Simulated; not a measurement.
BeSe:
```cif
data_Be2Se2
_chemical_formula_sum 'Be2 Se2'
_space_group_name_H-M_alt 'P63mc'
_space_group_IT_number 186
_space_group_name_Hall 'P 6c -2c'
_cell_length_a 3.61521
_cell_length_b 3.61521
_cell_length_c 5.96412
_cell_angle_alpha 90.000
_cell_angle_beta 90.000
_cell_angle_gamma 120.000
loop_
_atom_site_label
_atom_site_type_symbol
_atom_site_symmetry_multiplicity
_atom_site_Wyckoff_symbol
_atom_site_fract_x
_atom_site_fract_y
_atom_site_fract_z
_atom_site_occupancy
Be1 Be 2 b 0.66667 0.33333 0.49936 1
Se1 Se 2 b 0.66667 0.33333 0.12564 1
```

Relaxed at zero pressure with PBEsol (plane waves, PAW).

Task: The volume is raised by 9 % and shape and atoms relax at that volume. What pressure results, and how do the axes share the change?

Result: -5.8 GPa; a 3.0 %, b 3.0 %, c 2.8 %; the energy rises by 29 meV/atom.

Task: The gap sampled on the k-mesh is 3.09 eV before. And after?

Result: 3.23 eV.

Task: Give the new structure.

Result: 
Space group P6₃mc (No. 186); a = 3.723 Å, b = 3.723 Å, c = 6.131 Å, α = 90.00°, β = 90.00°, γ = 120.00°

```csv
atom,site,symmetry,x,y,z
Be,2b,3m.,0.6667,0.3333,0.4997
Se,2b,3m.,0.6667,0.3333,0.1253
```

The phase is kept; no other phase was compared at this pressure.

Space group P6_3mc (wurtzite). The start of the workflow was typed in or built on a structure type; neither database checked (COD, Materials Project) lists it. COD files the formula under space group No. 216. Whether it is the stable phase at ambient conditions was not checked. The PBEsol relaxation kept the symmetry of its start; its stability against distortions is not shown here. Spin–orbit coupling is left out wherever it is not named.

Potentials: the later of the program's two PAW sets.
